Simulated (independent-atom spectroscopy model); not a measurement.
**X-ray reflectivity of ZrO₂ / Si**

Model calculation of the specular X-ray reflectivity by Parratt recursion with Névot-Croce roughness and Henke factors; no beam divergence or background; θ is the grazing angle of incidence, not 2θ. Photon energy 8047.8 eV; layers from the top.

| layer | density (g/cm³) | thickness (nm) | roughness of its top (nm) |
| --- | --- | --- | --- |
| ZrO₂ | 5.33 | 4.03 | 0.24 |
| Si | 2.33 | substrate | 0.64 |

(θ (°), log₁₀ R): (0.100, -0.01), (0.150, -0.02), (0.200, -0.04), (0.250, -0.46), (0.300, -0.76), (0.350, -0.98), (0.400, -1.17), (0.450, -1.34), (0.500, -1.51), (0.550, -1.67), (0.600, -1.84), (0.650, -2.01), (0.700, -2.18), (0.750, -2.36), (0.800, -2.55), (0.850, -2.74), (0.900, -2.95), (0.950, -3.16), (1.000, -3.37), (1.050, -3.57), (1.100, -3.72), (1.150, -3.81), (1.200, -3.84), (1.250, -3.84), (1.300, -3.83), (1.350, -3.83), (1.400, -3.83), (1.450, -3.84), (1.500, -3.87), (1.550, -3.91), (1.600, -3.96), (1.650, -4.02), (1.700, -4.09), (1.750, -4.17), (1.800, -4.25), (1.850, -4.34), (1.900, -4.43), (1.950, -4.52), (2.000, -4.61), (2.050, -4.69)

The reflectivity stays below one half from 0.25° on. Away from its ends the grid shows no minima deeper than 0.02 in log₁₀ R, and log₁₀ R is -4.7 at 2.05°.
